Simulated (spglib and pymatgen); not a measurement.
CoAs3: a form to analyse

The cell below is in an arbitrary setting: basis, origin, orientation and order of atoms are not standard.

```
CELL_PARAMETERS angstrom
      4.09909     4.09909    -4.09909
     -8.19818     8.19818     0.00000
     -4.09909     4.09909     4.09909
ATOMIC_POSITIONS crystal
  As 0.91564 0.45519 0.25892
  As 0.42337 0.98727 0.38539
  As 0.42337 0.28891 0.78211
  As 0.27255 0.94746 0.93293
  As 0.61400 0.13809 0.59148
  As 0.25709 0.64582 0.91747
  As 0.95545 0.94746 0.61583
  As 0.10627 0.60601 0.46501
  As 0.57419 0.64582 0.23457
  As 0.91564 0.13809 0.89312
  As 0.10627 0.30437 0.06829
  As 0.61400 0.45519 0.95728
  Co 0.26482 0.29664 0.42520
  Co 0.26482 0.79664 0.42520
  Co 0.76482 0.79664 0.92520
  Co 0.76482 0.29664 0.92520
```

Problem. What is the symmetry of this crystal? Give space group, standard cell and sites.

Solution. Cubic, point group m-3, Pearson symbol cI32; the primitive cell holds 16 atoms. Sites, in one of the equivalent choices of origin:

Space group Im-3 (No. 204); a = 8.1982 Å, b = 8.1982 Å, c = 8.1982 Å, α = 90.00°, β = 90.00°, γ = 90.00°

```csv
atom,site,symmetry,x,y,z
Co,8c,.-3.,0.2500,0.2500,0.2500
As,24g,m..,0.0000,0.1508,0.3415
```

Structure: Materials Project mp-452, relaxed with DFT. (spglib and pymatgen; tolerance 0.01 Å.)
